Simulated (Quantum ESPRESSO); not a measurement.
## K$_{2}$NaCl$_{3}$ (P-3m1) under strain

```
CELL_PARAMETERS angstrom
      4.27397     0.00000     0.00000
     -2.13699     3.70137     0.00000
      0.00000     0.00000    10.57067
ATOMIC_POSITIONS crystal
  K  0.33333 0.66667 0.67808
  K  0.66667 0.33333 0.32192
  Na 0.00000 0.00000 0.00000
  Cl 0.33333 0.66667 0.14329
  Cl 0.66667 0.33333 0.85671
  Cl 0.00000 0.00000 0.50000
```
The cell was made here from a computed Materials Project entry: atoms relaxed in the unchanged cell (PBE without dispersion, pw.x of a modified build of Quantum ESPRESSO, symmetry kept). The parent is K2NaCl3 in P-3m1; whether this form has been observed was not checked. Stability against distortions was not tested.

The last row's change in full: strained by +2 % along the unique axis and by -1 % across it, atoms relaxed (PBE, pw.x of Quantum ESPRESSO); the other rows go along the same path.

Method: field gradients by PBE PAW (JTH datasets; density from pw.x of Quantum ESPRESSO, gradients reconstructed from it by a script), 30 Ha, k-mesh 6×6×2 through Γ. Values are those of the named site's first atom. Cores are frozen. Against all-electron runs on small test molecules, this scheme's |Vzz| missed by +10 % on K, −3 to −9 % on Cl. Na had no test against all-electron runs. The structure is static (0 K, no zero-point motion).

Unchanged cell: Vzz K (a.u.) = -0.067, Vzz Na (a.u.) = 0.037, Vzz Cl1 (a.u.) = -0.064, Vzz Cl2 (a.u.) = 0.080.

Task: How do these values move along the path (axial strain (%): -2, +2)?

Result: 
```json
[
 {"axial strain (%)": "-2", "Vzz K (a.u.)": "-0.041", "Vzz Na (a.u.)": "0.045", "Vzz Cl1 (a.u.)": "-0.099", "Vzz Cl2 (a.u.)": "0.051"},
 {"axial strain (%)": "0", "Vzz K (a.u.)": "-0.067", "Vzz Na (a.u.)": "0.037", "Vzz Cl1 (a.u.)": "-0.064", "Vzz Cl2 (a.u.)": "0.080"},
 {"axial strain (%)": "+2", "Vzz K (a.u.)": "-0.094", "Vzz Na (a.u.)": "0.029", "Vzz Cl1 (a.u.)": "-0.027", "Vzz Cl2 (a.u.)": "0.113"}
]
```
